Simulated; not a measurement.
Two states of CoCl2

```
Co Cl
1.0
     5.78325    0.00000    0.00000
     0.00000    5.78325    0.00000
     0.00000    0.00000    3.80163
Co Cl
2 4
Cartesian
  0.0000 0.0000 0.0000
  2.8916 2.8916 1.9008
  1.7581 1.7581 0.0000
  4.0251 4.0251 0.0000
  4.6497 1.1335 1.9008
  1.1335 4.6497 1.9008
```

Single point with PBEsol, with U_eff = 3.56 eV on Co d (all-electron-ortho-atomic projectors). Cutoff 420 eV, PAW datasets, 4×4×6 Γ-centred k mesh, fermi-dirac filling (width 0.0167 eV).

State A: Co1 up, Co2 up (collinear spin). State B: Co1 up, Co2 down (collinear spin).

Q: Compare the two self-consistent states.

A: State B is lower by 12.0 meV an atom at zero smearing.

```tsv
state	free energy (meV/atom)	largest moment in a small sphere (μB)	net moment (μB/cell)	gap on mesh (eV)	pressure (GPa)	largest force (eV/Å)
A	12.0	2.65	6.00	1.96	-4.1	0.15
B	0.0	2.62	0.00	2.37	-4.4	0.15
```

Origin: a known structure type with other elements, at an estimated volume, so it need not be a known compound. Caveats: gaps of Fe, Co and Ni magnets come out low on these datasets.

Cost: of two timed runs behind this (inputs of 6 atoms), the shorter took 51 s of wall time and the longer 64 s, on one thread (processor not recorded). The program was a development build.
